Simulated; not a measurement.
Kick test of a cell of DyTe

It was reached by relaxing an invented guess, and it needn't be the stable form of this composition.

All numbers below come from DFT PBE, scalar-relativistic, plane waves, PAW, and for the lanthanide a 4f-in-core norm-conserving potential. Settings: cutoff 630 eV, Γ-centred mesh 12×12×12 on the computed 2-atom cell, Gaussian smearing of 0.10 eV; no spin polarisation.

The cell below (2 atoms, space group P-6m2 (No. 187)) is relaxed within its symmetry.

```
Dy Te
1.0
     4.09442    0.00000    0.00000
    -2.04721    3.54587    0.00000
     0.00000    0.00000    4.03956
Dy Te
1 1
Direct
  0.66667 0.33333 0.50000
  0.33333 0.66667 0.00000
```

For the test a repeat of it with 4 atoms (edges 4.04, 4.09, 7.09 Å) was strained at random (σ = 1.5 % a component), the atoms were moved at random (σ = 0.05 Å), and all was relaxed again on a coarse 6×6×4 mesh (in the run’s order of axes) with 0.20 eV smearing, with no symmetry imposed.

These runs have no spin–orbit coupling, which can matter for Te. An odd number of valence electrons (the lanthanide is held trivalent, its 4f shell in the core) allows no gap without spin; another valence of the lanthanide, a larger cell or a magnetic state could open one.

Task: What happens?

Result: It returns, within 1 meV/atom of the unmoved cell on that mesh and with the same symmetry when read at 0.1 Å. So it is stable against the distortions that fit this cell and that this random move excites. Modes that don't fit the cell aren't tested.

The lanthanide is trivalent by construction, without f bands, f moments or other valences.

Wall time of the runs, where recorded: PBE single point (4 atoms), 25 s; PBE cell relaxation (2 runs, 2 to 4 atoms), 1.8 to 4 min each. They ran on one thread of Arm Neoverse V2. Launch command: `dft run input.yaml --threads 1 --pin off --max-ram 2816MiB --backend cpu --events-out ev --progress --plain --runs-dir out`. This isn't a like-for-like benchmark. The hosts were shared with other jobs. The program was a development build.
